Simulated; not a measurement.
NiSe:
```yaml
crystal:
  lattice:
    - [5.01004, 2.89255, 1.11342]
    - [-5.01004, 2.89255, 1.11342]
    - [0.00000, -5.78509, 1.11342]
  atoms:
    - { symbol: Ni, position: [0.73673, 0.99311, 0.99311] }
    - { symbol: Ni, position: [0.99311, 0.73673, 0.99311] }
    - { symbol: Ni, position: [0.99311, 0.99311, 0.73673] }
    - { symbol: Se, position: [0.61445, 0.27531, 0.27531] }
    - { symbol: Se, position: [0.27531, 0.61445, 0.27531] }
    - { symbol: Se, position: [0.27531, 0.27531, 0.61445] }
```

Relaxed with the unnamed program at the PBE level (PAW). Indices refer to the conventional cell of R3m, a = b = 10.020 Å, c = 3.340 Å, α = β = 90.00°, γ = 120.00°.

**Question.** Simulate the powder diffraction pattern (Cu Kα1, λ = 1.54056 Å; lines above 1 %) up to 2θ = 90°.

**Answer.** Simulated powder pattern, Cu Kα1, λ = 1.54056 Å (kinematic, ideal powder, no thermal factors, no anomalous dispersion; the 30 strongest lines at most, above 1 %, up to 2θ = 90°):

| 2θ (°) | d (Å) | I/Imax (%) | hkl |
|---|---|---|---|
| 17.69 | 5.010 | 29 | (1 1 -2 0) |
| 28.61 | 3.117 | 8.1 | (1 0 -1 1) |
| 30.89 | 2.893 | 98 | (3 0 -3 0) |
| 33.84 | 2.647 | 82 | (0 2 -2 1) |
| 35.82 | 2.505 | 4.8 | (2 2 -4 0) |
| 38.43 | 2.340 | 74 | (2 1 -3 1) |
| 46.47 | 1.953 | 100 | (1 3 -4 1) |
| 48.01 | 1.894 | 30 | (4 1 -5 0) |
| 50.10 | 1.819 | 37 | (4 0 -4 1) |
| 53.54 | 1.710 | 36 | (3 2 -5 1) |
| 54.93 | 1.670 | 46 | (3 3 -6 0) |
| 56.03 | 1.640 | 33 | (0 1 -1 2) |
| 59.23 | 1.559 | 2.5 | (2 0 -2 2) |
| 62.34 | 1.488 | 8.8 | (1 2 -3 2) |
| 63.10 | 1.472 | 4.4 | (2 4 -6 1) |
| 64.36 | 1.446 | 19 | (6 0 -6 0) |
| 66.10 | 1.412 | 5.2 | (5 1 -6 1) |
| 67.33 | 1.390 | 1.7 | (5 2 -7 0) |
| 68.30 | 1.372 | 10 | (3 1 -4 2) |
| 71.19 | 1.323 | 5.5 | (0 4 -4 2) |
| 74.03 | 1.280 | 7.6 | (2 3 -5 2) |
| 75.90 | 1.253 | 4.6 | (4 4 -8 0) |
| 77.53 | 1.230 | 8.7 | (1 6 -7 1) |
| 79.60 | 1.203 | 12 | (5 0 -5 2) |
| 82.34 | 1.170 | 9.2 | (4 2 -6 2) |
| 83.02 | 1.162 | 23 | (3 5 -8 1)+(7 0 -7 1) |
| 84.16 | 1.149 | 5.6 | (7 1 -8 0) |
| 85.06 | 1.139 | 9.4 | (1 5 -6 2) |
| 85.75 | 1.132 | 5.1 | (6 2 -8 1) |
| 89.59 | 1.093 | 10 | (6 3 -9 0) |

The workflow started from a Materials Project entry (that database holds measured and hypothetical structures alike); the Crystallography Open Database copy checked does not list it. COD files the formula under space group No. 194, so this cell is another polymorph or a model. Its standing as an ambient phase is unchecked. The cell was relaxed with PBE under the symmetry of its start; whether a distortion lowers the energy is not shown. No spin polarisation was allowed.

Potentials: the earlier of the program's two PAW sets.
